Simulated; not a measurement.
ZnCu2GeS4:
```
CELL_PARAMETERS angstrom
     -2.65330     2.65330     5.26372
      2.65330    -2.65330     5.26372
      2.65330     2.65330    -5.26372
ATOMIC_POSITIONS crystal
  Cu 0.00000 0.00000 0.00000
  Cu 0.75000 0.25000 0.50000
  Zn 0.25000 0.75000 0.50000
  Ge 0.50000 0.50000 0.00000
  S  0.62704 0.61940 0.49226
  S  0.12714 0.13479 0.50774
  S  0.38060 0.87286 0.00764
  S  0.86521 0.37296 0.99236
```

This is the r²SCAN-relaxed structure.

Task: All from r²SCAN (plane waves, PAW), unless another level is named. Estimate the Debye temperature from the elastic constants.

Result: 368 K.

Task: Next, the highest zone-centre frequency (without LO–TO term)?

Result: 367 cm⁻¹.

Space group I-4. The r²SCAN relaxation kept the symmetry of its start. The run is not spin-polarised.

Potentials: the later of the program's two PAW sets.
